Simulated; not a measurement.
**How far is this HfB₅ from the hull?**

The calculation used DFT PBE, scalar-relativistic, plane waves, PAW. Settings: cutoff 420 eV, Γ-centred meshes spaced at most about 0.3 Å⁻¹, and about 0.25 Å⁻¹ or finer for metals (2π included), Gaussian smearing. No spin polarisation.

Formation energies are uncorrected and refer to the elements' standard structures at the same level.

All energies are static (0 K, no zero-point motion). Spin–orbit coupling, which can matter for Hf, is left out.

The competitors are the elements and 4 reference phases of this chemical system (from databases or known types: HfB, HfB12, HfB2, HfB3), relaxed at the same level; other known phases may be missing.

The candidate was reached from: MgIn5 type (P-6m2).

```cif
data_structure
_symmetry_space_group_name_H-M 'P-6m2'
_symmetry_Int_Tables_number 187
_cell_length_a 3.0006
_cell_length_b 3.0006
_cell_length_c 6.8359
_cell_angle_alpha 90.000
_cell_angle_beta 90.000
_cell_angle_gamma 120.000
_cell_volume 53.30
loop_
_atom_site_label
_atom_site_type_symbol
_atom_site_symmetry_multiplicity
_atom_site_Wyckoff_symbol
_atom_site_fract_x
_atom_site_fract_y
_atom_site_fract_z
_atom_site_occupancy
Hf1 Hf 1 f 0.66667 0.33333 0.50000 1
B1 B 2 g 0.00000 0.00000 0.76114 1
B2 B 2 i 0.66667 0.33333 0.85941 1
B3 B 1 a 0.00000 0.00000 0.00000 1
```

The lowest competing mixture at this composition:

| phase | space group | source | share of atoms | ΔE_f (eV/atom) |
| --- | --- | --- | --- | --- |
| B | - | element | 0.5000 | 0.000 |
| HfB2 | P6/mmm (No. 191) | COD | 0.5000 | -1.008 |

Question: What are the hull's energy here, the candidate's formation energy and its margin?

Answer: The hull lies at -0.504 eV/atom, the weighted sum of the last column. The candidate has -0.119 eV/atom, which is 0.39 eV/atom above it (0.38 eV/atom from unrounded values). The candidate matches no cell in the subsets of the Crystallography Open Database and the Materials Project at hand. The margin is far too high for a likely synthesis. It holds B–B nets (shortest 1.63 Å).
